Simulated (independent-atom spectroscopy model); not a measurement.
## X-ray reflectivity of B₄C / NiO / WO₃ / Al₂O₃

Simulated: specular X-ray reflectivity by Parratt recursion with Névot-Croce roughness and Henke factors; no beam divergence or background; θ is the grazing angle of incidence, not 2θ. Photon energy 10000 eV; layers from the top.

| layer | density (g/cm³) | thickness (nm) | roughness of its top (nm) |
| --- | --- | --- | --- |
| B₄C | 2.44 | 18 | 1 |
| NiO | 5.87 | 6.11 | 0.61 |
| WO₃ | 7.01 | 4.31 | 0.15 |
| Al₂O₃ | 3.95 | substrate | 0.48 |

(θ (°), log₁₀ R): (0.080, 0.00), (0.110, 0.00), (0.140, 0.00), (0.170, -0.01), (0.200, -0.03), (0.230, -0.23), (0.260, -0.38), (0.290, -0.56), (0.320, -1.05), (0.350, -1.68), (0.380, -1.80), (0.410, -1.94), (0.440, -2.15), (0.470, -2.28), (0.500, -2.53), (0.530, -2.87), (0.560, -2.68), (0.590, -2.52), (0.620, -2.64), (0.650, -3.04), (0.680, -3.86), (0.710, -5.13), (0.740, -4.90), (0.770, -4.06), (0.800, -3.56), (0.830, -3.41), (0.860, -3.50), (0.890, -3.73), (0.920, -3.86), (0.950, -3.84), (0.980, -3.93), (1.010, -4.22), (1.040, -4.71), (1.070, -5.18), (1.100, -5.24), (1.130, -4.95), (1.160, -4.66), (1.190, -4.52), (1.220, -4.57), (1.250, -4.78)

The reflectivity stays below one half from 0.26° on. Away from its ends the grid shows 3 minima deeper than 0.02 in log₁₀ R, and log₁₀ R is -4.8 at 1.25°.
